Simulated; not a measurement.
NaCuSe:
```
CELL_PARAMETERS angstrom
      4.10023     0.00000     0.00000
      0.00000     4.10023     0.00000
      0.00000     0.00000     6.89603
ATOMIC_POSITIONS crystal
  Se 0.50000 0.00000 0.72170
  Se 0.00000 0.50000 0.27830
  Na 0.50000 0.00000 0.16313
  Na 0.00000 0.50000 0.83687
  Cu 0.00000 0.00000 0.50000
  Cu 0.50000 0.50000 0.50000
```

Relaxed with the unnamed program at the PBE level (PAW). Indices refer to the conventional cell of P4/nmm, a = b = 4.100 Å, c = 6.896 Å, α = β = γ = 90.00°.

Problem. Simulate the powder diffraction pattern (Ag Kα, λ = 0.560885 Å; lines above 1 %) up to 2θ = 30°.

Solution. Simulated powder pattern, Ag Kα, λ = 0.560885 Å (kinematic, ideal powder, no thermal factors, no anomalous dispersion; the 30 strongest lines at most, above 1 %, up to 2θ = 30°):

```json
[
 {"2θ (°)": "4.66", "d (Å)": "6.896", "I/Imax (%)": "78", "hkl": "(001)"},
 {"2θ (°)": "9.13", "d (Å)": "3.524", "I/Imax (%)": "45", "hkl": "(101)"},
 {"2θ (°)": "11.10", "d (Å)": "2.899", "I/Imax (%)": "5.1", "hkl": "(110)"},
 {"2θ (°)": "12.05", "d (Å)": "2.673", "I/Imax (%)": "32", "hkl": "(111)"},
 {"2θ (°)": "12.20", "d (Å)": "2.639", "I/Imax (%)": "16", "hkl": "(102)"},
 {"2θ (°)": "14.52", "d (Å)": "2.219", "I/Imax (%)": "100", "hkl": "(112)"},
 {"2θ (°)": "15.72", "d (Å)": "2.050", "I/Imax (%)": "50", "hkl": "(200)"},
 {"2θ (°)": "16.08", "d (Å)": "2.005", "I/Imax (%)": "15", "hkl": "(103)"},
 {"2θ (°)": "16.41", "d (Å)": "1.965", "I/Imax (%)": "15", "hkl": "(201)"},
 {"2θ (°)": "17.91", "d (Å)": "1.801", "I/Imax (%)": "17", "hkl": "(113)"},
 {"2θ (°)": "18.21", "d (Å)": "1.772", "I/Imax (%)": "15", "hkl": "(211)"},
 {"2θ (°)": "18.72", "d (Å)": "1.724", "I/Imax (%)": "6.7", "hkl": "(004)"},
 {"2θ (°)": "19.95", "d (Å)": "1.619", "I/Imax (%)": "8.0", "hkl": "(212)"},
 {"2θ (°)": "20.33", "d (Å)": "1.589", "I/Imax (%)": "8.1", "hkl": "(104)"},
 {"2θ (°)": "21.12", "d (Å)": "1.530", "I/Imax (%)": "3.5", "hkl": "(203)"},
 {"2θ (°)": "22.31", "d (Å)": "1.450", "I/Imax (%)": "17", "hkl": "(220)"},
 {"2θ (°)": "22.56", "d (Å)": "1.433", "I/Imax (%)": "12", "hkl": "(213)"},
 {"2θ (°)": "22.80", "d (Å)": "1.419", "I/Imax (%)": "5.4", "hkl": "(221)"},
 {"2θ (°)": "23.46", "d (Å)": "1.379", "I/Imax (%)": "3.7", "hkl": "(005)"},
 {"2θ (°)": "24.15", "d (Å)": "1.341", "I/Imax (%)": "3.4", "hkl": "(301)"},
 {"2θ (°)": "24.54", "d (Å)": "1.319", "I/Imax (%)": "12", "hkl": "(204)"},
 {"2θ (°)": "24.78", "d (Å)": "1.307", "I/Imax (%)": "4.4", "hkl": "(105)"},
 {"2θ (°)": "25.43", "d (Å)": "1.274", "I/Imax (%)": "6.3", "hkl": "(311)"},
 {"2θ (°)": "25.80", "d (Å)": "1.256", "I/Imax (%)": "7.5", "hkl": "(214)"},
 {"2θ (°)": "26.72", "d (Å)": "1.214", "I/Imax (%)": "31", "hkl": "(312)"},
 {"2θ (°)": "28.37", "d (Å)": "1.144", "I/Imax (%)": "7.8", "hkl": "(205)"},
 {"2θ (°)": "28.76", "d (Å)": "1.129", "I/Imax (%)": "7.6", "hkl": "(313)"},
 {"2θ (°)": "28.95", "d (Å)": "1.122", "I/Imax (%)": "4.0", "hkl": "(321)"},
 {"2θ (°)": "29.28", "d (Å)": "1.110", "I/Imax (%)": "6.4", "hkl": "(224)"},
 {"2θ (°)": "29.48", "d (Å)": "1.102", "I/Imax (%)": "4.8", "hkl": "(215)"}
]
```

The workflow started from an entry of the Crystallography Open Database (COD). Its standing as an ambient phase is unchecked. The PBE relaxation kept the symmetry of its start; its stability against distortions is not shown here. No spin polarisation was allowed.

Potentials: the later of the program's two PAW sets.
